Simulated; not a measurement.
Gd:
```
CELL_PARAMETERS angstrom
      3.61903     0.00000     0.00000
     -1.80952     3.13417     0.00000
      0.00000     0.00000     5.79872
ATOMIC_POSITIONS crystal
  Gd 0.33333 0.66667 0.50000
  Gd 0.66667 0.33333 0.00000
```
Starting moments (μB, in the order of the atoms Gd Gd): 7.5 -7.5.

Relaxed with PBE. Special points in fractions of this cell's reciprocal vectors: Γ (0.000, 0.000, 0.000); M (0.500, 0.000, 0.000); K (0.333, 0.333, 0.000); A (0.000, 0.000, 0.500); L (0.500, 0.000, 0.500); H (0.333, 0.333, 0.500).

**Question.** List the band energies nearest the Fermi level at these points for plane-wave PAW PBE.

**Answer.** In eV from the Fermi level; about four levels below and three above (degenerate sets whole), none deeper than 8.9 eV; points with the same levels are listed once.

| k | below | above |
|---|---|---|
| Γ ↑ | -4.52 -4.52 -4.51 -1.94 | 0.46 0.51 0.60 0.60 |
| M ↑ | -4.48 -1.81 -1.10 -0.94 | 0.32 0.55 0.61 |
| K ↑ | -0.87 -0.63 -0.21 -0.16 | 0.55 0.56 0.58 |
| A ↑ | -4.52 -4.52 -4.51 -3.43 -2.73 | 0.20 0.47 0.63 0.63 |
| L ↑ | -4.49 -1.91 -1.63 -0.27 | 0.40 0.50 0.61 |
| H ↑ | -0.51 -0.47 -0.45 -0.20 | 0.15 0.60 0.65 |

Space group P6_3/mmc (hcp (Mg type)). The cell was relaxed with PBE under the symmetry of its start, as lowered by the spin order. The final state is antiferromagnetic, chosen from 5 collinear starts compared on coarse meshes (ties went to the first, and starts can fall back to one state), not a proven ground state. Textbook magnetic order: ferromagnetic. Caveat: open 4f shells can settle in a state that is not the lowest. No Hubbard U is applied. Point labels and valley counts follow the cell and symmetry of the run, lower than the named group. Scalar-relativistic: spin–orbit coupling is off unless named, which matters more the heavier the elements.

Potentials: the later of the program's two PAW sets.
